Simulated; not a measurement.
Sc$_{2}$NO$_{2}$:
```xyz
5
Lattice="3.2367 0.0000 0.0000 -1.6183 2.8031 0.0000 0.0000 0.0000 35.0000" Properties=species:S:1:pos:R:3 pbc="T T F"
O      0.0000     1.8687    15.3084
Sc     1.6183     0.9344    16.0383
N      0.0000     0.0000    17.4849
Sc     0.0000     1.8687    18.8166
O      0.0000     0.0000    19.6916
```
The run is spin-polarised.
Free-standing layer in the xy plane with vacuum along z and no interaction between images.

Relaxed with r²SCAN+D4.

Q: All from plane-wave PAW r²SCAN+D4, unless another level is named. Give the net moment.

A: 0.20 μB per atom.

Q: And the magnetic order?

A: ferromagnetic in this run, though an antiferromagnetic order in a doubled cell came out slightly lower in energy.

Q: Next, the Bader charges?

A: O -1.30 to -1.15, Sc +1.97 to +2.01, N -1.53 e.

Space group P3m1 (M2XT2 MXene (mixed sites)-type). The layer was typed in or built on a layer type; whether it exists free-standing was not checked. Symmetry was held in the r²SCAN+D4 relaxation; whether a distortion lowers the energy is not shown. The values are for the ferromagnetic state, which is not the ground state found: of the 2 collinear orders compared on coarse meshes, the antiferromagnetic one was lower by less than 1 meV per atom, which was treated as a tie. Other orbital occupations within this spin state were not tried. No Hubbard U is applied.

Potentials: the later of the program's two PAW sets.
